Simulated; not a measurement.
FeS (NiAs type, space group No. 194), a = b = 3.3301 Å, c = 5.0902 Å, α = β = 90.00°, γ = 120.00°.

Relaxed with PBE.

Which orbitals make up the states near the Fermi level at the PBE level (PAW)?

Within 0.5 eV of the Fermi level: Fe 3d 86 %, S 3p 10 %. Projections are on Löwdin-orthogonalised atomic valence shells; empty p or d shells of many metals are not among them.

Tabulate the density of states.

States/eV per cell of 4 atoms, in 0.25 eV bins, energy from the Fermi level.

```
E (eV)  total  Fe 3d  S 3p  Fe 4s
------  -----  -----  ----  -----
-7.85    1.64   0.19  1.17   0.22
-7.60    2.20   0.26  1.61   0.24
-7.35    2.82   0.38  2.10   0.24
-7.10    1.96   0.30  1.43   0.15
-6.85    1.60   0.29  1.13   0.10
-6.60    1.80   0.34  1.26   0.11
-6.35    1.23   0.23  0.87   0.07
-6.10    1.26   0.24  0.90   0.06
-5.85    1.81   0.36  1.31   0.07
-5.60    2.48   0.57  1.75   0.08
-5.35    4.38   1.37  2.82   0.10
-5.10    4.43   1.51  2.77   0.06
-4.85    4.67   1.35  3.16   0.04
-4.60    5.66   2.00  3.51   0.03
-4.35    3.76   1.35  2.29   0.02
-4.10    1.98   0.80  1.12   0.01
-3.85    1.22   0.56  0.62   0.00
-3.60    0.79   0.40  0.36   0.00
-3.35    0.51   0.29  0.20   0.00
-3.10    0.53   0.38  0.12   0.01
-2.85    0.93   0.76  0.12   0.01
-2.60    1.35   1.14  0.15   0.01
-2.35    1.55   1.33  0.14   0.01
-2.10    1.80   1.59  0.12   0.01
-1.85    2.25   2.05  0.08   0.01
-1.60    3.09   2.87  0.06   0.02
-1.35    3.08   2.82  0.10   0.02
-1.10    4.95   4.45  0.27   0.04
-0.85    8.29   7.51  0.42   0.09
-0.60   10.17   9.22  0.62   0.07
-0.35    5.62   4.97  0.45   0.07
-0.10    5.29   4.62  0.50   0.06
0.15     3.31   2.70  0.45   0.03
0.40     2.52   1.95  0.42   0.02
0.65     3.05   2.24  0.57   0.04
0.90     4.08   2.84  0.79   0.04
1.15     2.70   1.77  0.64   0.02
1.40     2.77   1.65  0.82   0.05
1.65     3.27   1.85  1.12   0.04
1.90     2.96   1.59  1.14   0.04
2.15     3.48   1.78  1.42   0.09
2.40     2.44   1.18  1.06   0.07
2.65     0.82   0.39  0.39   0.00
2.90     0.17   0.08  0.08   0.00
3.15     0.00   0.00  0.00   0.00
3.40     0.00   0.00  0.00   0.00
3.65     0.01   0.00  0.00   0.00
3.90     0.16   0.01  0.01   0.07
4.15     0.29   0.01  0.03   0.12
4.40     0.49   0.03  0.04   0.21
4.65     0.74   0.04  0.06   0.32
```

Space group P6_3/mmc (NiAs type). The workflow started from an entry of the Crystallography Open Database (COD), which files this formula under 3 space groups. Its standing as an ambient phase is unchecked. Symmetry was held in the PBE relaxation; whether a distortion lowers the energy is not shown. The workflow began spin-polarised and lost its moments. The volume moved by -17 % from the start of the relaxation. The volume fell by over 15 % from the filed cell, which may lack light atoms or belong to other conditions.

Potentials: the later of the program's two PAW sets.
